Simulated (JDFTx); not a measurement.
TiH2(001) slab cut from bulk TiH2 (space group I4/mmm, indices of the conventional cell, lattice of the Materials Project entry mp-24726, not re-optimised): 11 atoms in 7 planes, a 1x1 cell of 10.25 Å² (|a| = 3.202, |b| = 3.202 Å), 6.1 Å between the outermost planes, H outermost, slab composition Ti3H8, cell height 22.3 Å, 6×6×1 k mesh, Fermi smearing 0.01 Ha, no spin polarisation. Whether this polymorph is the ambient one wasn't checked. Neither spin polarisation nor a larger cell was tried.

Profiles through the double layer of this slab, charged, in CANDLE, water, 2 M KF; PBE, GBRV ultrasoft potentials, plane waves to 20/100 Ha, a modified build of JDFTx. z is the height above the outermost atoms, φ the plane-averaged electrostatic potential energy of an electron (zero in the bulk liquid), ρ_b the bound charge of solvent and ions, s the cavity shape function (0 in the solid, 1 in the liquid).

| z (Å) | n (e/Å³) | s | φ (eV) | ρ_b (10⁻³ e/Å³) |
|---|---|---|---|---|
| 0.92 | 0.0302 | 0.00 | -0.864 | -3.22 |
| 1.38 | 0.0066 | 0.02 | -0.147 | -7.53 |
| 1.85 | 0.0014 | 0.19 | -0.045 | -0.68 |
| 2.31 | 0.0003 | 0.48 | -0.028 | 0.09 |
| 2.78 | 0.0001 | 0.78 | -0.020 | -0.01 |
| 3.24 | 0.0000 | 0.98 | -0.016 | -0.02 |
| 3.71 | 0.0000 | 1.00 | -0.013 | -0.01 |
| 4.17 | 0.0000 | 1.00 | -0.010 | -0.01 |
| 4.64 | 0.0000 | 1.00 | -0.008 | -0.01 |
| 5.10 | 0.0000 | 1.00 | -0.007 | -0.01 |
| 5.56 | 0.0000 | 1.00 | -0.005 | -0.01 |
| 6.03 | 0.0000 | 1.00 | -0.004 | -0.01 |
| 6.49 | 0.0000 | 1.00 | -0.004 | 0.00 |
| 6.96 | 0.0000 | 1.00 | -0.003 | 0.00 |
| 7.42 | 0.0000 | 1.00 | -0.002 | 0.00 |
| 7.89 | 0.0000 | 1.00 | -0.002 | 0.00 |

Question: Is the electrode positively or negatively charged, and roughly by how much?

Answer: Positively: σ = 8.6 μC/cm² per face. The liquid's bound charge is of the opposite sign overall, and far from the surface φ decays with the screening length (2.1 Å).
